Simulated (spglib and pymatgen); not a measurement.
```
CELL_PARAMETERS angstrom
      4.28623     0.00000     0.00000
     -2.14311     3.71198     0.00000
      0.00000     0.00000    29.10699
ATOMIC_POSITIONS crystal
  Cd 0.00000 0.00000 0.00000
  Cd 0.66667 0.33333 0.74995
  Cd 0.33333 0.66667 0.25005
  Cd 0.00000 0.00000 0.50000
  I  0.00000 0.00000 0.30917
  I  0.00000 0.00000 0.69083
  I  0.66667 0.33333 0.44110
  I  0.33333 0.66667 0.55890
  I  0.33333 0.66667 0.80913
  I  0.66667 0.33333 0.19087
  I  0.66667 0.33333 0.94110
  I  0.33333 0.66667 0.05890
```

Q: Convert this structure to an XYZ file.

A: 
```xyz
12
Lattice="4.2862 0.0000 0.0000 -2.1431 3.7120 0.0000 0.0000 0.0000 29.1070" Properties=species:S:1:pos:R:3 pbc="T T T"
Cd     0.0000     0.0000     0.0000
Cd     2.1431     1.2373    21.8288
Cd     0.0000     2.4747     7.2782
Cd     0.0000     0.0000    14.5535
I      0.0000     0.0000     8.9990
I      0.0000     0.0000    20.1080
I      2.1431     1.2373    12.8391
I      0.0000     2.4747    16.2679
I      0.0000     2.4747    23.5513
I      2.1431     1.2373     5.5557
I      2.1431     1.2373    27.3926
I      0.0000     2.4747     1.7144
```

The structure is the DFT-relaxed one (GGA, GGA+U or r2SCAN) of Materials Project entry mp-567336. Worked out with spglib and pymatgen to 0.01 Å.
